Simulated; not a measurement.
**Zr3MnS4O4: constraining the magnetisation**

Zr3MnS4O4 is taken as a cell of a measured crystal with one cation replaced (not relaxed), 12 atoms in the cell. One Zr of COD entry 9009070 is replaced by Mn, with no charge compensation. All atoms are displaced slightly at random. Forces or pressure are large, so the cell is far from its computed equilibrium.

```
Zr Mn O S
1.0
     5.69600    0.00000    0.00000
     0.00000    5.69600    0.00000
     0.00000    0.00000    5.69600
Zr Mn O S
3 1 4 4
Cartesian
  1.7650 1.7272 1.6872
  1.0395 3.9444 4.5293
  4.5874 1.0560 3.9186
  3.9295 4.6191 1.0505
  5.2425 5.3096 5.2430
  3.2614 0.4469 2.4386
  2.3751 3.2809 0.4552
  0.4299 2.4642 3.2560
  3.2962 3.2931 3.2712
  5.2915 2.4597 0.4506
  0.4335 5.3036 2.4174
  2.3179 0.4109 5.3093
```

Atoms are numbered from 1 in the order listed.

These are results of DFT, r2SCAN, PAW, plane waves, scalar-relativistic in a development build ahead of 0.2.0, not measurements.

```json
{
  "Plane-wave cutoff": "500 eV",
  "k-point mesh": "2×2×2 (Γ-centred)",
  "Occupations": "Fermi–Dirac smearing, 0.01 eV"
}
```

Site moments are integrals over atomic spheres and don't add up to the total.

A semilocal functional without U tends to delocalise d and f electrons, and can give a metal where the real compound is an insulator.

The mesh is coarse, so energy differences (and at times their sign) aren't converged.

Each run fixes N↑ − N↓ and starts with that moment spread in parallel over the Mn atoms; no search for lower states follows. Energies are free energies per cell above the lowest run, the runs with a free moment included. A row is the solution that its start led to, not a proven minimum at that M. The cell holds one magnetic atom, so only parallel order fits; orders in a larger cell may lie lower. The program warns that the SCF threshold is loose for stress, so pressures can be off by 0.1 GPa or more.

The run at M = 5.00 μB took 22 s on 4 threads of Intel(R) Xeon(R) Platinum 8488C (Sapphire Rapids), with other jobs on the host, peak memory 1.2 GiB.

```
fixed M (μB/cell)  F − F(lowest) (meV/cell)  moments of Mn4 O7 S9 S10 S11 S12 (μB)  pressure (GPa)
             1.00                      1514     1.77 -0.08 -0.16 -0.12 -0.10 -0.25            -3.5
             3.00                         0     3.63 -0.10 -0.20 -0.17 -0.13 -0.22            -1.8
             5.00                       460          3.75 0.12 0.13 0.04 0.05 0.11            -1.0
             7.00                      1296          4.09 0.26 0.34 0.30 0.26 0.35             1.5
```

The lowest fixed-moment run is the one at M = 3.00 μB (0 meV). With the constraint released: “usual moment scaled by 0.1, free total moment [Mn4 0.45 μB]” ends at 3.00 μB, 0 meV; “usual moment, free total moment [Mn4 4.50 μB]” ends at 3.00 μB, 0 meV.
